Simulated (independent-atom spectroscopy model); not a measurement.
## V₂Pb₃O₈: neutron scattering length density

Material: V₂Pb₃O₈, density 6.684 g/cm³ (from a cell in the Crystallography Open Database). Calculated from tabulated bound coherent scattering lengths (real part) and cross sections, with absorption scaled as 1/v; nuclear scattering only.

Input settings:

```yaml
task: "neutron"
elements: ["V", "Pb", "O"]
counts: [2, 3, 8]
density: 6.684   # g/cm^3
wavelength: 6.0   # A
hydrogen: "none present"
```

Wavelength 6 Å.

```
Scattering length density                                : 3.49 × 10⁻⁶ Å⁻²
Critical q                                               : 0.0132 Å⁻¹
Absorption coefficient                                   : 0.168 cm⁻¹
Incoherent coefficient                                   : 0.0481 cm⁻¹
N × coherent cross section (no crystal structure)        : 0.318 cm⁻¹
1/e length, absorption and incoherent                    : 46.2 mm
X-ray scattering length density at Cu Kα (rₑNΣf₁, Henke) : 46.0 × 10⁻⁶ Å⁻²
```
